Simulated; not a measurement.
**Question.** AgW (L1₀ or tetragonal B2, space group No. 123) is relaxed with PBEsol in a plane-wave PAW code. What lattice parameters of the conventional cell result?

**Answer.** a = 2.660 Å, c = 4.482 Å.

Space group P4/mmm (L1₀ or tetragonal B2). The start of the workflow was typed in or built on a structure type; neither database checked (COD, Materials Project) lists it. Its standing as an ambient phase is unchecked. Symmetry was held in the PBEsol relaxation. At this level the phase is mechanically unstable. The run is not spin-polarised. Its formation energy is positive at this level, so the cell may be metastable or incomplete. Axis ratios of metals converge slowly with the k-mesh, so a and c are less sure than the volume. Scalar-relativistic: spin–orbit coupling is off unless named, which matters more the heavier the elements.

Potentials: the earlier of the program's two PAW sets. The files were generated under PBE; for other functionals the program regenerates the frozen cores, and for LDA and PBEsol the local potential too.
